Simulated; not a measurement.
# WF5: balancing the decomposition

Method: DFT PBE, scalar-relativistic, plane waves, PAW. All cells share a 420 eV cutoff and Γ-centred k meshes spaced about 0.3 Å⁻¹ or finer (0.25 for metals, 2π included). No spin polarisation.

Energies over the elements count from the elements' standard structures at the same level (F₂ as a molecule), with no fitted energy shifts.

Temperature and zero-point effects are left out. Weakly bound directions are ill-defined at this level, which has no dispersion term (WF5 P-1, WF6 Pnma). Spin–orbit coupling, which can matter for W, is left out.

A trial structure of WF5 (reached from: a cell proposed by chemical analogy; relaxed: space group P-1 (No. 2), a = 5.748 Å, b = 6.459 Å, c = 6.902 Å, α = 107.7°, β = 96.5°, γ = 108.9°) has a formation energy of -2.564 eV/atom. At its composition the lowest mixture among the elements and 3 reference phases computed alike (others may be missing) consists of these:

| phase | source | ΔE_f (eV/atom) |
| --- | --- | --- |
| W (solid) | element | 0.000 |
| WF6 (Pnma) | Materials Project | -2.724 |

Question: Write the balanced decomposition and find its energy per atom, per formula unit and per mole of formula units.

Answer: Balancing W and F gives 6 WF5 → W + 5 WF6. The left side holds 36 atoms, and the products take 1/36 (W) and 35/36 (WF6) of them. The mixture therefore lies at 1/36 × (0.000) + 35/36 × (-2.724) = -2.648 eV/atom. The reaction energy is -2.648 − (-2.564) = -0.084 eV/atom. Times 6 atoms that is -0.504 eV per WF5, and times 96.485 it is -49 kJ per mole of WF5. Decomposition is downhill, so the trial structure is unstable against this mixture.
